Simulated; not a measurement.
# Calculated ⁹⁷Mo NMR of the central transition for BaTeMo2O9

Cell: a refined structure from the COD, its atoms then relaxed with PBE in this cell.

Space group P2_1 (No. 4); a = 5.5346, b = 7.4562, c = 8.8342 Å, β = 90.90°.

```csv
site,Wyckoff,site symmetry,x,y,z
Ba,2a,1,0.2732,0.7468,0.0666
Te,2a,1,0.6236,0.5102,0.4205
Mo5,2a,1,0.2219,0.2726,0.2280
Mo7,2a,1,0.7856,0.9513,0.3244
O9,2a,1,0.2905,0.4307,0.4422
O11,2a,1,0.5379,0.7307,0.3285
O13,2a,1,0.5541,0.5916,0.6306
O15,2a,1,0.5069,0.3921,0.1937
O17,2a,1,0.0157,0.4351,0.1656
O19,2a,1,0.2185,0.1187,0.0787
O21,2a,1,0.9661,0.1568,0.3573
O23,2a,1,0.0177,0.7948,0.3300
O25,2a,1,0.7090,0.9689,0.1311
```

One atom of each set is listed.

Level of theory: DFT, r2SCAN, plane waves and PAW, scalar-relativistic, 500 eV cutoff, Γ-centred 4×3×3 k-points, Fermi–Dirac smearing 0.02 eV.

⁹⁷Mo has I = 5/2 and Q = 255.0 mb (Pyykkö 2018); at 35.2 T its Larmor frequency is ν₀ = 100.2 MHz (from the bare nuclear moment; shielding lowers the observed one by a per cent or two). Only the quadrupole interaction is simulated: positions count from each site's isotropic chemical shift, and shift anisotropy, dipolar and J coupling are left out.

Question: What does the ⁹⁷Mo spectrum (static powder) show for each site?

Answer: 

| site | first shell | C_Q (MHz) | η | P_Q (MHz) | δ_QIS (ppm) | breadth (kHz) |
| --- | --- | --- | --- | --- | --- | --- |
| Mo5 | 6 O at 1.75–2.26 Å | 36.8 | 0.53 | 38.5 | -886 | 624 |
| Mo7 | 6 O at 1.74–2.19 Å | 39.5 | 0.99 | 45.5 | -1236 | 929 |

δ_QIS = −(ν_Q²/30ν₀²)[I(I+1) − 3/4](1 + η²/3) × 10⁶ ppm with ν_Q = 3|C_Q|/[2I(2I−1)]; it falls as 1/B₀² in ppm, and the breadth as 1/B₀ in kHz.

The largest force is 0.7 eV/Å, so the atoms aren't at the calculated equilibrium and relaxing them would move these values. Without spin–orbit coupling (the program notes it for Mo) the gradients can shift by some per cent, and by up to a factor of two, as the program warns.

Run time: the run behind this (26 atoms in its input) took 4.3 min on one thread of Arm Neoverse V2. Launch command: `dft run input.yaml --threads 1 --pin off --max-ram 3072MiB --backend cpu --events-out ev --progress --plain --runs-dir out`. The host was shared with other jobs. The program was a development build.
